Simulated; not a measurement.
In PBEsol (plane waves, PAW), B₆P in the trigonal phase (R-3m; B on 18h, B on 18h, P on 6c) relaxes to a = 5.969 Å, c = 11.789 Å. Against the elements it lies at -0.29 eV/atom, with no fitted shifts.

The Kohn–Sham gap is 2.39 eV (smallest direct gap 2.42 eV). HSE06 on the same cell gives 3.25 eV. Electrons at the band edge weigh 0.19, 0.55, 1.0 mₑ (principal values). The hole mass is 0.36, 0.75, 7.2 mₑ (principal values).

An equation-of-state fit gives a bulk modulus of 204 GPa.

The workflow started from a Materials Project entry (that database holds measured and hypothetical structures alike); the Crystallography Open Database copy checked does not list it. Its standing as an ambient phase is unchecked. The PBEsol relaxation kept the symmetry of its start; its stability against distortions is not shown here. The references are the lowest solids computed at this level, not always the standard phases.

Potentials: the earlier of the program's two PAW sets. The files were generated under PBE; for other functionals the program regenerates the frozen cores, and for LDA and PBEsol the local potential too.
